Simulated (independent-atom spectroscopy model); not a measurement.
Line intensities are computed for a thin foil, without absorption or detector efficiency. Only a fixed set of main lines is modelled (Kα, Kβ; from Sc Lℓ, Lη, Lα, Lβ1-4,6,15, Lγ1-3; from Gd Mα and Mβ, which are rough), and Siegbahn partners within 80 eV are merged at their weighted mean. Lines under 0.5 % are left out. Conditions: 200 keV beam, spectrum up to 40 keV.

Question: Every element of the compound shows at least one peak. Which elements are present, and in what ratio?

```csv
energy (keV),relative intensity
1.522,89.7
1.570,23.2
2.307,100.0
2.464,6.2
5.177,1.1
5.843,25.7
6.438,1.7
6.457,11.4
6.545,2.4
6.571,2.5
6.844,4.3
7.411,53.8
7.484,2.0
7.580,0.60
7.784,1.0
8.313,4.4
8.402,22.5
8.456,0.56
8.537,5.8
8.757,9.2
9.780,4.0
10.121,2.5
```

In this model the signal per atom, relative to the largest, is 1.00 for the peak at 1.522, 0.557 for the peak at 2.307, 0.572 for the peak at 5.843.

Answer: Yb₂EuS₄. Assignments: 1.522 Yb Mα1,2, 1.570 Yb Mβ, 2.307 S Kα1,2, 2.464 S Kβ1,3, 5.177 Eu Lℓ, 5.843 Eu Lα1,2, 6.438 Eu Lβ4, 6.457 Eu Lβ1, 6.545 Yb Lℓ, 6.571 Eu Lβ3, 6.844 Eu Lβ2,15, 7.411 Yb Lα1,2, 7.484 Eu Lγ1, 7.580 Yb Lη, 7.784 Eu Lγ2,3, 8.313 Yb Lβ4, 8.402 Yb Lβ1, 8.456 Yb Lβ6, 8.537 Yb Lβ3, 8.757 Yb Lβ2,15, 9.780 Yb Lγ1, 10.121 Yb Lγ2,3. Intensity over signal per atom gives Yb 89.7/1.00 ≈ 90, S 100.0/0.557 ≈ 180, Eu 25.7/0.572 ≈ 45, in the ratio 2 : 4 : 1.
